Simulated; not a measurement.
How far is this Zn₂P from the hull?

Method: DFT PBE, scalar-relativistic, plane waves, PAW. All cells share a 420 eV cutoff and Γ-centred k meshes spaced at most about 0.3 Å⁻¹ (about 0.25 or finer for metals, 2π included). No spin polarisation.

The zero of energy is the elements' standard structures at the same level; no fitted shifts are applied. The references include black phosphorus.

All energies are static (0 K, no zero-point motion). In Zn2P P4/mmm an odd number of electrons in the primitive cell allows no gap without spin; a larger cell or a magnetic state could open one. The reference form of P is held partly by dispersion forces, which this level lacks.

The competitors are the elements and 2 reference phases of this chemical system (from databases or known types: Zn3P2, ZnP2), relaxed at the same level; other known phases may be missing.

The candidate was reached from: Hg2Rh type (P4/mmm).

```xyz
3
Lattice="3.8108 0.0000 0.0000 0.0000 3.8108 0.0000 0.0000 0.0000 3.4976" Properties=species:S:1:pos:R:3 pbc="T T T"
Zn    0.0000    1.9054    1.7488
Zn    1.9054    0.0000    1.7488
P     0.0000    0.0000    0.0000
```

Problem. Into what would it decompose?

Solution. Its formation energy is 0.078 eV/atom. The lowest competing mixture at this composition is this:

```json
{"phase": "Zn", "space group": "-", "source": "element", "share of atoms": "0.1667", "ΔE_f (eV/atom)": "-0.0039"}
{"phase": "Zn3P2", "space group": "P4_2/nmc (No. 137)", "source": "Materials Project", "share of atoms": "0.8333", "ΔE_f (eV/atom)": "-0.208"}
```

The lowest database cell of Zn (-0.0039) lies slightly below the reference, hence the non-zero entry.

The mixture lies at -0.174 eV/atom, and the candidate lies 0.25 eV/atom above it. The candidate matches no cell in the subsets of the Crystallography Open Database and the Materials Project at hand. The margin is far too high for a likely synthesis.
